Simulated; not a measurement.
**Computed properties of InIr₃N**

InIr₃N (anti-perovskite, Pm-3m), a = b = c = 4.132 Å, α = β = γ = 90.00°.

Space group Pm-3m (No. 221), anti-perovskite; conventional cell a = b = c = 4.1317 Å, α = β = γ = 90.00°.

Method: r²SCAN (plane waves, PAW). Structure relaxed to zero pressure with the same functional. Other levels are named where they apply.

**Cell and energy**

- Volume per atom: 14.11 Å³
- Density: 16.61 g/cm³
- Formation energy from the elements (no fitted shifts): 0.52 eV/atom

**Electronic structure**

- Electronic character = metallic (no gap)
- Density of states at the Fermi level = 0.89 states/eV per atom (mean over ±0.08 eV)
- Gap with spin–orbit coupling = none (metallic)

**Magnetism**

- Magnetic order = non-magnetic (starting moments vanished)

**Mechanics**

* **Bulk modulus (Birch–Murnaghan fit)**: 258 GPa
* **Pressure derivative B′**: 4.9
* **Elastic constants (relaxed ions, GPa)**: C11 = 325, C12 = 225, C44 = 23.0
* **Mechanical stability**: stable (all eigenvalues of C positive)
* **Hill bulk and shear moduli**: 258 and 31.7 GPa
* **Young's modulus**: 91.3 GPa
* **Poisson's ratio**: 0.44
* **Debye temperature from the elastic constants**: 194 K

**Charges**

- Bader charges = In +1.05, Ir +0.02, N -1.12 e

The start of the workflow was typed in or built on a structure type; neither database checked (COD, Materials Project) lists it. Its standing as an ambient phase is unchecked. The r²SCAN relaxation kept the symmetry of its start; whether a distortion lowers the energy is not shown. The workflow began spin-polarised and lost its moments. Its formation energy is positive at this level, so the cell may be metastable or incomplete. As this level gives no gap, shear constants depend on the k-mesh and smearing (Fermi–Dirac, 0.1 eV here). On the denser mesh and wider smearing of the elastic run this cell carries a stress of 0.3 GPa. The references are the lowest solids computed at this level, not always the standard phases (solids in place of the gases). Spin–orbit coupling is left out wherever it is not named.

Potentials: the later of the program's two PAW sets.
